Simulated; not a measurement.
The relaxed structure here is a generated cell of La: the first start was made by placing the elements on the sites of a structure type, and the end was not matched to a known phase here, so it may be hypothetical. Known forms of La include space group No. 194.

One stationary structure of La. All values below come from PBE (plane waves to 420 eV, PAW, scalar-relativistic).

```xyz
12
Lattice="3.6617 2.1141 10.2970 -3.6617 2.1141 10.2970 0.0000 -4.2281 10.2970" Properties=species:S:1:pos:R:3 pbc="T T T"
La    -1.7500     1.0104     6.8301
La     0.0000    -2.0208     6.8301
La     1.7500     1.0104     6.8301
La     1.7500    -1.0104    24.0609
La     0.0000     2.0208    24.0609
La    -1.7500    -1.0104    24.0609
La    -1.6506     0.9530    11.3361
La     0.0000    -1.9060    11.3361
La     1.6506     0.9530    11.3361
La     1.6506    -0.9530    19.5549
La     0.0000     1.9060    19.5549
La    -1.6506    -0.9530    19.5549
```

Question: Find the space group and the Wyckoff positions (tolerance 0.01 Å).

Answer: Space group R-3m, hexagonal axes (No. 166); a = b = 7.3233 Å, c = 30.8910 Å, α = β = 90.00°, γ = 120.00°

| atom | site | symmetry | x | y | z |
|---|---|---|---|---|---|
| La | 18h | .m | 0.3480 | 0.1740 | 0.1122 |
| La | 18h | .m | 0.1831 | 0.3661 | 0.0336 |

Question: Give the shortest distances between elements (the closest pairs, up to four, under 3.6 Å).

Answer: La–La 3.12 Å.

- Volume per atom = 39.85 Å³
- Density = 5.79 g/cm³
- Band gap = no gap (metallic)
- Density of states at the Fermi level = about 1.8 states/eV/atom (0.05 eV Fermi–Dirac broadening, 6×6×6 k-mesh)

No spin polarisation in the result.

The run could not lose the symmetry of its start, so the end can be a saddle point.
